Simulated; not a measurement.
hypothetical NbP (CsCl type)

```xyz
2
Lattice="3.0792 0.0000 0.0000 0.0000 3.0792 0.0000 0.0000 0.0000 3.0792" Properties=species:S:1:pos:R:3 pbc="T T T"
Nb     0.0000     0.0000     0.0000
P      1.5396     1.5396     1.5396
```

Method: PBEsol (plane waves to 420 eV, PAW, scalar-relativistic). Harmonic phonons by density-functional perturbation theory on a 16×16×16 k mesh, in cm⁻¹ and rounded to 5; i marks imaginary ones, q is in fractions of the reciprocal vectors of the cell shown, and the three acoustic modes at Γ are left out. NbP is run without spin polarisation. NbP was placed on the CsCl prototype; in this space group it isn't among the measured cells at hand, so it is a hypothetical phase, unless it forms under other conditions. NbP was relaxed with its symmetry unable to fall.

Question: Is the structure dynamically stable at Γ, X = (0.5, 0.0, 0.0), M = (0.5, 0.5, 0.0), R = (0.5, 0.5, 0.5)?

Answer: No imaginary mode at these points (lowest 115 cm⁻¹ at X = (0.5, 0.0, 0.0)); other wave vectors were not tested.

Question: Predict the phonon wavenumbers at Γ, X = (0.5, 0.0, 0.0), M = (0.5, 0.5, 0.0), R = (0.5, 0.5, 0.5).

Answer: 
| q | wavenumbers (cm⁻¹) |
|---|---|
| Γ | 210 (×3) |
| X = (0.5, 0.0, 0.0) | 115 (×2), 225, 245 (×2), 310 |
| M = (0.5, 0.5, 0.0) | 135, 165, 175 (×2), 215 (×2) |
| R = (0.5, 0.5, 0.5) | 145 (×3), 305 (×3) |
